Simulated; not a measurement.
**LiHfPCO7 — electric field gradients**

The cell is a computed structure from the Materials Project (it need not be an observed phase), atoms as given.

```cif
data_LiHfPCO7
_symmetry_space_group_name_H-M 'P2_1'
_symmetry_Int_Tables_number 4
_cell_length_a 5.5488
_cell_length_b 6.5991
_cell_length_c 8.8435
_cell_angle_alpha 90.000
_cell_angle_beta 92.939
_cell_angle_gamma 90.000
loop_
_atom_site_label
_atom_site_type_symbol
_atom_site_symmetry_multiplicity
_atom_site_Wyckoff_symbol
_atom_site_fract_x
_atom_site_fract_y
_atom_site_fract_z
Li Li 2 a 0.2529 0.4526 0.8365
Hf Hf 2 a 0.7969 0.2475 0.6616
P P 2 a 0.7253 0.7513 0.5582
C C 2 a 0.7321 0.2623 0.9475
O9 O 2 a 0.3039 0.7214 0.9194
O10 O 2 a 0.9489 0.2693 0.8875
O11 O 2 a 0.5559 0.2911 0.8393
O12 O 2 a 0.7881 0.9380 0.6570
O13 O 2 a 0.8093 0.5597 0.6439
O14 O 2 a 0.1440 0.2661 0.5932
O15 O 2 a 0.4513 0.7428 0.5172
```

One atom of each set is listed.

Computed with an electronic-structure code: DFT, r2SCAN, plane waves and PAW, scalar-relativistic, 500 eV cutoff, Γ-centred 4×4×3 k-points, Fermi–Dirac smearing 0.02 eV.

C_Q = eQV_zz/h, which is 24.18 MHz for Q = 1 b and V_zz = 10²¹ V/m²; η = (V_xx − V_yy)/V_zz.

6Li: I = 1, Q = -0.8080 mb; Hf-177: I = 7/2, Q = 3365 mb; ¹⁷O: I = 5/2, Q = -25.58 mb. Q values from Pyykkö, Mol. Phys. 116, 1328 (2018).

| site | atoms | first shell | V_xx, V_yy, V_zz (10²¹ V/m²) | η | C_Q (MHz) |
| --- | --- | --- | --- | --- | --- |
| Li | 2 | 3 O at 1.93–2.14 Å; also 2 O at 2.53–3.01 Å | -0.023, -0.18, 0.21 | 0.78 | -0.004 |
| Hf | 2 | 6 O at 2.04–2.13 Å | -2.63, -12.19, 14.82 | 0.64 | 1206 |
| P | 2 | 4 O at 1.53–1.56 Å | -0.006, -1.22, 1.23 | 0.99 | – |
| C | 2 | 3 O at 1.23–1.35 Å | -0.49, -2.27, 2.76 | 0.64 | – |
| O9 | 2 | 1 C at 1.23 Å, 1 Li at 1.93 Å, angle 122° | 3.27, 10.48, -13.76 | 0.52 | 8.51 |
| O10 | 2 | 1 C at 1.34 Å, 1 Hf at 2.13 Å, 1 Li at 2.14 Å | -2.63, -9.62, 12.24 | 0.57 | -7.57 |
| O11 | 2 | 1 C at 1.35 Å, 1 Li at 1.99 Å, 1 Hf at 2.13 Å | -3.05, -9.06, 12.11 | 0.50 | -7.49 |
| O12 | 2 | 1 P at 1.54 Å, 1 Hf at 2.04 Å, angle 145° | -4.32, -5.27, 9.59 | 0.10 | -5.93 |
| O13 | 2 | 1 P at 1.53 Å, 1 Hf at 2.07 Å, angle 148°; also 1 Li at 3.01 Å | -4.40, -5.34, 9.74 | 0.10 | -6.02 |
| O14 | 2 | 1 P at 1.56 Å, 1 Hf at 2.05 Å, angle 137°; also 1 Li at 2.53 Å | -3.51, -6.27, 9.79 | 0.28 | -6.05 |
| O15 | 2 | 1 P at 1.55 Å, 1 Hf at 2.04 Å, angle 143° | -3.52, -5.90, 9.43 | 0.25 | -5.83 |

At O12, O13, O14 and O15 V_zz points along the shorter of its two bonds, to P (within 5°) in each case. At O10 and O11 V_zz points along its shortest bond, to C (within 7°) in each case. At C V_zz stands upright on the plane through its three neighbours (within 4°).

P, C have no stable isotope with a ground-state quadrupole moment in the table, so no C_Q is given.

The largest force is 0.9 eV/Å, so the atoms aren't at the calculated equilibrium and relaxing them would move these values. Without spin–orbit coupling the gradients at and beside Hf can be off by some per cent, at some sites by more. With these PAW files V_zz is typically within 2 to 3 % of all-electron values, but misses above 10 % occur on Li. Where η is near 1 the sign of V_zz means little.

The run took 3.1 min of wall time (3.1 min of CPU time) and 1.5 GiB at its peak, on 1 thread of Intel Xeon Platinum 8488C (Sapphire Rapids) (x86_64; 64 cores open to the job, memory cap 2.5 GiB, no GPU), a shared host with a load of 0.6 a core.
